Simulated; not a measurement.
Here is the system:

K2Se:
```
K2Se
1.0
    0.00000     3.80556     3.80556
    3.80556     0.00000     3.80556
    3.80556     3.80556     0.00000
K Se
2 1
Cartesian
  1.90278   1.90278   1.90278
  5.70834   5.70834   5.70834
  0.00000   0.00000   0.00000
```

This is the PBEsol-relaxed structure.

Q: All from plane-wave PAW PBEsol, unless another level is named. Predict the smallest direct gap on the standard path.

A: 2.27 eV.

Q: Give the electron effective mass with spin–orbit coupling.

A: 0.31 mₑ (isotropic).

Q: What about the formation energy from the elements (no fitted shifts)?

A: -1.09 eV/atom.

Q: Give the band gap.

A: 2.11 eV (indirect).

Space group Fm-3m (anti-fluorite). The first step of the workflow began from a Materials Project structure, measured or hypothetical; the Crystallography Open Database files this formula in space group No. 225, but the cells were not matched. Its standing as an ambient phase is unchecked. The cell was relaxed with PBEsol under the symmetry of its start; whether a distortion lowers the energy is not shown. The references are the lowest solids computed at this level, not always the standard phases. Spin–orbit coupling is left out wherever it is not named.

Potentials: the later of the program's two PAW sets.
